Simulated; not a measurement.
## Sb-121 NMR of the central transition in Cs6AlSb3

Cell: a structure deposited in the COD, taken as it stands.

Space group P2_1/m (No. 11); a = 10.8446, b = 6.5069, c = 12.7074 Å, β = 100.95°.

| site | Wyckoff | site symmetry | x | y | z |
| --- | --- | --- | --- | --- | --- |
| Cs1 | 2e | m | 0.6186 | 0.2500 | 0.1741 |
| Cs3 | 2e | m | 0.2549 | 0.2500 | 0.2831 |
| Cs5 | 2e | m | 0.9576 | 0.2500 | 0.4230 |
| Cs7 | 2e | m | 0.5988 | 0.2500 | 0.8657 |
| Cs9 | 2e | m | 0.6316 | 0.2500 | 0.5190 |
| Cs11 | 2e | m | 0.9475 | 0.2500 | 0.0518 |
| Al | 2e | m | 0.8244 | 0.7500 | 0.2209 |
| Sb15 | 2e | m | 0.6883 | 0.7500 | 0.3753 |
| Sb17 | 2e | m | 0.0701 | 0.7500 | 0.2679 |
| Sb19 | 2e | m | 0.7126 | 0.7500 | 0.0188 |

One atom of each set is listed.

All values are calculated (DFT, PBE, plane waves and PAW (field gradients read without the response of the frozen cores, which leaves them typically 4 to 6 % off), scalar-relativistic, 420 eV cutoff, Γ-centred 3×5×3 k-points, Fermi–Dirac smearing 0.02 eV), not measured.

Sb-121 has I = 5/2 and Q = -543.0 mb (Pyykkö 2018); at 11.7 T its Larmor frequency is ν₀ = 120.0 MHz (from the bare nuclear moment; shielding lowers the observed one by a per cent or two). Only the quadrupole interaction is simulated: positions count from each site's isotropic chemical shift, and shift anisotropy, dipolar and J coupling are left out.

Problem. What does the Sb-121 spectrum (static powder) show for each site?

Solution. 

| site | first shell | C_Q (MHz) | η | P_Q (MHz) | δ_QIS (ppm) | breadth (kHz) |
| --- | --- | --- | --- | --- | --- | --- |
| Sb15 | 1 Al at 2.67 Å | -132 | 0.93 | 150 | -9358 | 8411 |
| Sb17 | 1 Al at 2.62 Å | 166 | 0.52 | 173 | -12544 | 10566 |
| Sb19 | 1 Al at 2.62 Å | 174 | 0.81 | 192 | -15324 | 13661 |

δ_QIS = −(ν_Q²/30ν₀²)[I(I+1) − 3/4](1 + η²/3) × 10⁶ ppm with ν_Q = 3|C_Q|/[2I(2I−1)]; it falls as 1/B₀² in ppm, and the breadth as 1/B₀ in kHz.

With ν_Q/ν₀ up to 0.22, terms beyond second order are no longer negligible.

Without spin–orbit coupling (the program notes it for Sb) the gradients can shift by some per cent, and by up to a factor of two, as the program warns.

Time and hardware: the run behind this (20 atoms in its input) took 6.7 min (wall time) on one thread of AMD EPYC (Zen 3). Launch command: `dft run input.yaml --threads 1 --pin off --max-ram 3072MiB --backend cpu --events-out ev --progress --plain --runs-dir out`. The host was shared, and the program was a development build.
